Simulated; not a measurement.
CaTiO3 in space group R3c (No. 161; Ca on 6a, Ti on 6a, O on 18b), PBEsol in a plane-wave PAW code, all energies at zero smearing, with the estimated change up to a 700 eV cutoff added, with one set of potentials and settings (totals compare only within such a set). Cell of 10 atoms (2 Ca, 2 Ti, 6 O): -11917.455 eV.

```
element                            reference phase  E (eV/atom)
-------  -----------------------------------------  -----------
Ca                      Fm-3m, 1 atoms in the cell   -1793.7332
Ti                     P6/mmm, 3 atoms in the cell   -2473.9163
O        C2/m, 4 atoms in the cell, spin-polarised    -558.3609
```

Formation energy per atom, worked out: (-11917.455 − 2×(-1793.7332) − 2×(-2473.9163) − 6×(-558.3609))/10 = -3.199 eV/atom (-309 kJ per mol of atoms), at 0 K, without zero-point energy or fitted corrections.

The start of the workflow was typed in or built on a structure type; neither database checked (COD, Materials Project) lists it. COD files the formula under space group No. 11, 62, 65, 140, 221. Whether it is the stable phase at ambient conditions was not checked. Symmetry was held in the PBEsol relaxation; whether a distortion lowers the energy is not shown. The workflow began spin-polarised and lost its moments. The references are the lowest solids computed at this level, not always the standard phases (solids in place of the gases).

Potentials: the earlier of the program's two PAW sets. The files were generated under PBE; for other functionals the program regenerates the frozen cores, and for LDA and PBEsol the local potential too.
